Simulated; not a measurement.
# Polymorphs of NaYC

Level of theory: DFT PBE, scalar-relativistic, plane waves, PAW. All cells share a 420 eV cutoff and Γ-centred k meshes spaced at most about 0.3 Å⁻¹ (about 0.25 or finer for metals, 2π included). No spin polarisation.

The zero of energy is the elements' standard structures at the same level; no fitted shifts are applied.

Temperature and zero-point effects are left out. Larger cells and other orderings weren't all tried, so the list isn't exhaustive. Kohn–Sham gaps at this level usually fall short of measured ones. The reference form of C is held partly by dispersion forces, which this level lacks.

Invented guesses were relaxed alike, and ends that match in structure were merged. ΔE counts from the first row. Coordination counts C atoms around Na and Y (those within 1.25 times the shortest such distance or 1.15 times the sum of covalent radii, 1.27 where that leaves under three; a plus sign parts nearer from farther groups; the shortest distance is added where it exceeds 1.18 times the sum of covalent radii). The ends were matched against large subsets of the Crystallography Open Database and the Materials Project, so a missing match doesn't prove that a structure is unreported.

```tsv
#	reached from	type and space group	atoms	Å³/atom	coordination	ΔE (meV/atom)	gap on mesh (eV)	in databases
1	a relaxed cell, shaken at random and relaxed again	P4/nmm (No. 129)	6	22.6	Na 1, Y 5	0	0.00	no match
2	ordered mixture on the cation sites of antifluorite	P4/nmm (No. 129)	6	21.6	Na 4 from 3.1 Å, Y 4	209	0.50	no match
3	DyMgSn type (C2/m), changed on relaxing	I4/mmm (No. 139)	6	17.7	Na 4 from 3.1 Å, Y 1+4	262	0.00	no match
4	TbCoC type (Pmmm), changed on relaxing	P4/mmm (No. 123)	3	23.7	Na 4, Y 2	792	0.00	no match
5	random cell	P4/mmm (No. 123)	3	35.6	Na 8 from 4.1 Å, Y 2	1327	0.00	no match
```

The lowest: Space group P4/nmm (No. 129), tetragonal, a = 3.568 Å, c = 10.666 Å. Na has 1 C at 2.57 Å, 4 Na at 3.57 Å, 4 Y at 3.66 Å and 4 Na at 3.89 Å; Y has 5 C at 2.48–2.52 Å, 8 Y at 3.49–3.57 Å and 4 Na at 3.66 Å; C is surrounded by 5 Y at 2.48–2.52 Å and 1 Na at 2.57 Å. Its energy over the elements is +0.10 eV/atom. The separate elements lie lower, so it is unstable against them. An observed structure of this formula, if there is one, may be missing.

```cif
data_structure
_symmetry_space_group_name_H-M 'P 1'
_symmetry_Int_Tables_number 1
_cell_length_a 3.5680
_cell_length_b 3.5680
_cell_length_c 10.6659
_cell_angle_alpha 90.000
_cell_angle_beta 90.000
_cell_angle_gamma 90.000
_cell_volume 135.79
loop_
_atom_site_label
_atom_site_type_symbol
_atom_site_fract_x
_atom_site_fract_y
_atom_site_fract_z
_atom_site_occupancy
Na1 Na 0.50000 0.00000 0.63861 1
Na2 Na 0.00000 0.50000 0.36139 1
Y1 Y 0.50000 0.00000 0.11281 1
Y2 Y 0.00000 0.50000 0.88719 1
C1 C 0.00000 0.50000 0.12016 1
C2 C 0.50000 0.00000 0.87984 1
```

The second: Space group P4/nmm (No. 129), tetragonal, a = 4.514 Å, c = 6.347 Å. Na is surrounded by 4 C at 3.11 Å, 2 Y at 3.17 Å and 4 Na at 3.19 Å; Y is surrounded by 4 C at 2.48 Å, 2 Na at 3.17 Å and 4 Y at 3.19 Å; C is surrounded by 4 Y at 2.48 Å and 4 Na at 3.11 Å. Counting C atoms around Na and Y, the first has Na 1, Y 5 and the second has Na 4 from 3.1 Å, Y 4. Shaken at random and relaxed again, row 3 falls into row 1, 262 meV/atom lower, so it is a saddle point or a shallow minimum. Cells without such a test can be saddle points.

```cif
data_structure
_symmetry_space_group_name_H-M 'P 1'
_symmetry_Int_Tables_number 1
_cell_length_a 4.5142
_cell_length_b 4.5142
_cell_length_c 6.3467
_cell_angle_alpha 90.000
_cell_angle_beta 90.000
_cell_angle_gamma 90.000
_cell_volume 129.33
loop_
_atom_site_label
_atom_site_type_symbol
_atom_site_fract_x
_atom_site_fract_y
_atom_site_fract_z
_atom_site_occupancy
Na1 Na 0.50000 0.50000 0.50000 1
Na2 Na 0.00000 0.00000 0.50000 1
Y1 Y 0.00000 0.00000 0.00000 1
Y2 Y 0.50000 0.50000 0.00000 1
C1 C 0.50000 0.00000 0.83715 1
C2 C 0.00000 0.50000 0.16285 1
```

Some types were kept out of the candidates beforehand, so the set may lack a known form.
